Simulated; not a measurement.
Data:

Ti2AlC:
```yaml
crystal:
  lattice:
    - [3.03739, 0.00000, 0.00000]
    - [-1.51870, 2.63046, 0.00000]
    - [0.00000, 0.00000, 13.63066]
  atoms:
    - { symbol: Ti, position: [0.33333, 0.66667, 0.08335] }
    - { symbol: Ti, position: [0.66667, 0.33333, 0.91665] }
    - { symbol: Ti, position: [0.66667, 0.33333, 0.58335] }
    - { symbol: Ti, position: [0.33333, 0.66667, 0.41665] }
    - { symbol: Al, position: [0.33333, 0.66667, 0.75000] }
    - { symbol: Al, position: [0.66667, 0.33333, 0.25000] }
    - { symbol: C, position: [0.00000, 0.00000, 0.00000] }
    - { symbol: C, position: [0.00000, 0.00000, 0.50000] }
```

This is the PBEsol-relaxed structure.

Problem. All from the unnamed program at the PBEsol level (PAW), unless another level is named. Predict the Poisson's ratio.

Solution. 0.18.

Problem. And the highest zone-centre frequency?

Solution. 664 cm⁻¹.

Space group P6_3/mmc. The first step of the workflow began from a Materials Project structure, measured or hypothetical; the Crystallography Open Database copy checked does not list it. Whether it is the stable phase at ambient conditions was not checked. The cell was relaxed with PBEsol under the symmetry of its start; its stability against distortions is not shown here. No spin polarisation was allowed. As this level gives no gap, phonon frequencies hold no LO–TO term and depend on the k-mesh and smearing (Fermi–Dirac, 0.1 eV here).

Potentials: the earlier of the program's two PAW sets. The files were generated under PBE; for other functionals the program regenerates the frozen cores, and for LDA and PBEsol the local potential too.
